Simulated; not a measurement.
# An Al vacancy in wurtzite AlN, 95 atoms, charge 0

The calculation used DFT, PBEsol, PAW, plane waves.

Command:

```sh
dft run in.yaml --threads 4 --pin off --max-ram 42750MiB --runs-dir r --events-out ev --progress --plain --backend cuda --devices 0, --max-vram 37GiB
```

The input less its lattice and atoms (starting moments on atoms near the defect: 1 μB in all):

```yaml
crystal:
  symmetry: { detect: false }
kpoints:
  mp_grid: { grid: [1, 1, 1], shift: [0.25, 0.25, 0.25] }
hamiltonian:
  xc: pbesol
magnetization:
  spin_polarized: true
scf:
  occupations: { method: fermi_dirac, width: 0.01 }
relax:
  f_tol: 0.03
  max_steps: 80
  escape_saddle: false
  adjacent_minimum: "off"
output:
  forces: true
  eigenvalues: true
  populations: true
```

Start:

```
Al N
1.0
     9.34145    0.00000    0.00000
     0.00000   10.78657    0.00000
     0.00000    0.00000    9.96706
Al N
47 48
Direct
  0.16873 0.08160 0.25004
  0.16637 0.08213 0.74647
  0.99821 0.33740 0.24496
  0.00207 0.33171 0.74865
  0.50024 0.08180 0.25267
  0.50435 0.08112 0.75041
  0.33210 0.33505 0.24811
  0.33037 0.33112 0.74870
  0.16761 0.58816 0.24779
  0.17022 0.58219 0.74356
  0.00044 0.83230 0.25170
  0.00105 0.83567 0.75020
  0.83652 0.08274 0.24830
  0.83401 0.08096 0.74764
  0.66528 0.33407 0.24625
  0.66719 0.33342 0.74558
  0.49927 0.58560 0.24565
  0.49972 0.58539 0.75018
  0.33662 0.83291 0.24882
  0.33230 0.83667 0.74917
  0.83429 0.58291 0.25017
  0.83319 0.58075 0.74823
  0.66897 0.83451 0.25063
  0.66553 0.83386 0.74651
  0.99925 0.16775 0.49817
  0.99829 0.16649 0.00163
  0.33392 0.16595 0.50224
  0.33594 0.16469 0.99603
  0.16642 0.41386 0.49742
  0.16964 0.41641 0.99574
  0.00242 0.66760 0.49459
  0.99874 0.66533 0.99739
  0.66743 0.16639 0.49735
  0.66517 0.16691 0.99661
  0.49670 0.41887 0.99835
  0.33242 0.66633 0.50189
  0.33619 0.66761 0.00105
  0.16511 0.91310 0.49476
  0.16300 0.91566 0.99624
  0.83469 0.41553 0.49740
  0.83557 0.41875 0.99749
  0.66364 0.66612 0.49723
  0.67077 0.66765 0.99589
  0.50026 0.91636 0.49642
  0.49895 0.91690 0.99813
  0.83471 0.91774 0.49485
  0.83530 0.91482 0.99866
  0.00180 0.16563 0.18731
  0.99876 0.16299 0.68986
  0.33133 0.16900 0.18652
  0.33429 0.16628 0.68683
  0.16340 0.41879 0.18810
  0.16512 0.41625 0.68954
  0.99916 0.66835 0.18878
  0.99820 0.66488 0.68997
  0.66484 0.16843 0.19020
  0.66541 0.16931 0.68660
  0.50128 0.41723 0.18756
  0.49952 0.41528 0.69266
  0.33355 0.66583 0.18701
  0.33105 0.66444 0.68919
  0.16798 0.91545 0.18960
  0.16737 0.91697 0.69169
  0.83439 0.41534 0.18930
  0.83699 0.41739 0.69312
  0.66191 0.66494 0.18993
  0.66656 0.66739 0.68458
  0.49595 0.91593 0.19007
  0.50202 0.91540 0.68958
  0.83366 0.91785 0.18911
  0.82914 0.91681 0.69137
  0.16674 0.08833 0.43865
  0.16814 0.08083 0.94069
  0.99840 0.33505 0.44109
  0.00179 0.33288 0.94267
  0.49964 0.08293 0.44196
  0.49988 0.08216 0.93753
  0.33403 0.33487 0.44106
  0.33796 0.33397 0.93642
  0.16667 0.58004 0.44041
  0.16753 0.58332 0.94014
  0.99559 0.83513 0.44040
  0.00236 0.83309 0.94141
  0.83104 0.08156 0.43762
  0.83245 0.08270 0.94013
  0.67115 0.33024 0.43946
  0.66859 0.33378 0.93957
  0.50060 0.58207 0.43678
  0.50160 0.58617 0.94076
  0.33240 0.83410 0.43781
  0.33525 0.83378 0.94176
  0.83478 0.58346 0.43877
  0.83449 0.58093 0.94142
  0.66180 0.83562 0.44039
  0.66733 0.83359 0.94288
```

Steps:

```json
{"step": "start", "energy less the first (eV)": "0.000", "largest force component (eV/Å)": "1.520"}
{"step": "1", "energy less the first (eV)": "-1.231", "largest force component (eV/Å)": "0.771"}
{"step": "2", "energy less the first (eV)": "-1.716", "largest force component (eV/Å)": "0.087"}
{"step": "3", "energy less the first (eV)": "-1.718", "largest force component (eV/Å)": "0.016"}
```

End:

```
Al N
1.0
     9.34145    0.00000    0.00000
     0.00000   10.78657    0.00000
     0.00000    0.00000    9.96706
Al N
47 48
Direct
  0.16721 0.08365 0.24838
  0.16616 0.08290 0.74859
  0.00010 0.33373 0.24829
  0.00008 0.33319 0.74858
  0.50018 0.08295 0.24801
  0.50014 0.08270 0.74895
  0.33471 0.33379 0.24632
  0.33119 0.33199 0.74660
  0.16682 0.58327 0.24790
  0.16643 0.58353 0.74919
  0.00015 0.83358 0.24826
  0.00011 0.83314 0.74885
  0.83314 0.08366 0.24848
  0.83405 0.08295 0.74853
  0.66576 0.33377 0.24644
  0.66895 0.33198 0.74666
  0.50015 0.58203 0.24618
  0.50009 0.58568 0.74675
  0.33347 0.83269 0.24829
  0.33315 0.83384 0.74865
  0.83348 0.58329 0.24789
  0.83372 0.58355 0.74915
  0.66686 0.83276 0.24835
  0.66711 0.83385 0.74862
  0.00010 0.16733 0.49812
  0.00016 0.16668 0.99878
  0.33484 0.16407 0.49994
  0.33345 0.16600 0.99777
  0.16586 0.41913 0.50011
  0.16645 0.41675 0.99786
  0.00009 0.66735 0.49848
  0.00015 0.66680 0.99885
  0.66549 0.16427 0.49986
  0.66694 0.16599 0.99784
  0.50025 0.41657 0.99454
  0.33050 0.66661 0.50009
  0.33303 0.66692 0.99779
  0.16614 0.91648 0.49876
  0.16670 0.91667 0.99873
  0.83391 0.41910 0.50010
  0.83391 0.41677 0.99789
  0.66963 0.66682 0.50001
  0.66729 0.66695 0.99780
  0.50017 0.91517 0.49826
  0.50017 0.91632 0.99874
  0.83409 0.91663 0.49866
  0.83363 0.91671 0.99873
  0.00017 0.16685 0.18974
  0.00015 0.16682 0.68914
  0.33391 0.16619 0.18824
  0.33330 0.16529 0.68991
  0.16670 0.41696 0.18827
  0.16589 0.41726 0.68989
  0.00018 0.66691 0.18951
  0.00008 0.66676 0.68938
  0.66648 0.16609 0.18824
  0.66691 0.16532 0.68987
  0.50022 0.41654 0.18678
  0.50004 0.41665 0.70906
  0.33298 0.66647 0.18816
  0.33232 0.66732 0.68996
  0.16694 0.91673 0.18951
  0.16638 0.91653 0.68949
  0.83379 0.41708 0.18821
  0.83428 0.41725 0.68994
  0.66734 0.66652 0.18820
  0.66785 0.66734 0.68992
  0.50015 0.91604 0.18955
  0.50011 0.91622 0.68924
  0.83342 0.91676 0.18953
  0.83387 0.91656 0.68945
  0.16650 0.08260 0.43939
  0.16639 0.08307 0.93933
  0.99999 0.33412 0.43934
  0.00021 0.33306 0.93912
  0.50014 0.08164 0.43918
  0.50017 0.08273 0.93929
  0.31637 0.32451 0.43363
  0.33249 0.33263 0.93899
  0.16577 0.58399 0.43908
  0.16644 0.58346 0.93940
  0.00013 0.83347 0.43927
  0.00015 0.83326 0.93964
  0.83401 0.08273 0.43944
  0.83393 0.08308 0.93928
  0.68379 0.32456 0.43360
  0.66798 0.33256 0.93899
  0.50007 0.60072 0.43344
  0.50016 0.58445 0.93908
  0.33255 0.83347 0.43935
  0.33328 0.83362 0.93932
  0.83434 0.58409 0.43909
  0.83383 0.58347 0.93939
  0.66778 0.83366 0.43938
  0.66703 0.83365 0.93931
```

The calculation finished and met its thresholds.

Time: 5.8 s of wall time on one NVIDIA H100 with 4 processor threads, on a host shared with other runs; peak host memory 1.5 GiB.

Question: How much energy did the relaxation gain, and which atom moved most?

Answer: 1.72 eV in 3 steps, from a start with small random displacements; atom 78 (N) moved 0.21 Å, the median atom 0.03 Å (drift of the whole cell removed).
